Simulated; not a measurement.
Structure search for Tb₂Tl

These are results of DFT PBE, scalar-relativistic, plane waves, PAW, and for the lanthanide a 4f-in-core norm-conserving potential, not measurements. All cells share a 690 eV cutoff and Γ-centred k meshes spaced at most about 0.3 Å⁻¹ (about 0.25 or finer for metals, 2π included). No spin polarisation.

The zero of energy is the elements' standard structures at the same level; no fitted shifts are applied.

Temperature and zero-point effects are left out. The comparison covers the computed candidates alone. Spin–orbit coupling, which can matter for Tl, is left out.

Invented guesses and database cells were relaxed alike, and ends that match in structure were merged. ΔE counts from the first row. Coordination counts all near atoms (those within 1.25 times the shortest distance at each site; a plus sign parts nearer from farther groups; a slash parts the counts of unlike sites). 

```tsv
#	reached from	type and space group	atoms	Å³/atom	coordination	ΔE (meV/atom)	gap on mesh (eV)	in databases
1	a cell as deposited in COD	Ni2In, P6_3/mmc (No. 194)	6	28.7	Tb 11/14, Tl 11	0	0.00	COD
2	DyTe2 type (P4/nmm)	Cu2Sb, P4/nmm (No. 129)	6	29.8	Tb 5+4/8+4, Tl 9	48	0.00	-
3	YCd2 type (P-3m1)	P-3m1 (No. 164)	3	29.6	Tb 11, Tl 6+2	124	0.00	-
4	Na2S type (Fm-3m)	fluorite, Fm-3m (No. 225)	3	33.2	Tb 4+6, Tl 8	221	0.00	-
```

The lowest: Space group P6_3/mmc (No. 194), hexagonal, a = 5.433 Å, c = 6.735 Å. Tb on a site of symmetry -3m is surrounded by 8 Tb at 3.37–3.56 Å and 6 Tl at 3.56 Å; Tb on a site of symmetry -6m2 is surrounded by 3 Tl at 3.14 Å, 2 Tl at 3.37 Å and 6 Tb at 3.56 Å; Tl has 3 Tb at 3.14 Å, 2 Tb at 3.37 Å and 6 Tb at 3.56 Å. Its energy over the elements is −0.26 eV/atom. It is a structure that the Crystallography Open Database (COD) lists.

```cif
data_structure
_symmetry_space_group_name_H-M 'P 1'
_symmetry_Int_Tables_number 1
_cell_length_a 5.4327
_cell_length_b 5.4327
_cell_length_c 6.7345
_cell_angle_alpha 90.000
_cell_angle_beta 90.000
_cell_angle_gamma 120.000
_cell_volume 172.13
loop_
_atom_site_label
_atom_site_type_symbol
_atom_site_fract_x
_atom_site_fract_y
_atom_site_fract_z
_atom_site_occupancy
Tb1 Tb 0.00000 0.00000 0.00000 1
Tb2 Tb 0.00000 0.00000 0.50000 1
Tb3 Tb 0.33333 0.66667 0.75000 1
Tb4 Tb 0.66667 0.33333 0.25000 1
Tl1 Tl 0.33333 0.66667 0.25000 1
Tl2 Tl 0.66667 0.33333 0.75000 1
```

The second: Space group P4/nmm (No. 129), tetragonal, a = 4.625 Å, c = 8.360 Å. Tb on a site of symmetry 4mm has 1 Tl at 3.11 Å, 4 Tl at 3.34 Å, 4 Tb at 3.75 Å and 4 Tb at 4.08 Å; Tb on a site of symmetry -4m2 is surrounded by 4 Tl at 3.25 Å, 4 Tb at 3.27 Å and 4 Tb at 3.75 Å; Tl is surrounded by 9 Tb at 3.11–3.34 Å. Counting all near atoms, the first has Tb 11/14, Tl 11 and the second has Tb 5+4/8+4, Tl 9. Cells relaxed within their symmetry can be saddle points. Some types were kept out of the candidates beforehand, so the set may lack a known form.

The lanthanide is trivalent by construction, without f bands, f moments or other valences. The reference runs of the other elements, and any phases without the lanthanide, used 420 eV, which shifts energies against them by under 10 meV/atom. The lanthanide's reference is the lowest of its hcp, dhcp and fcc cells.
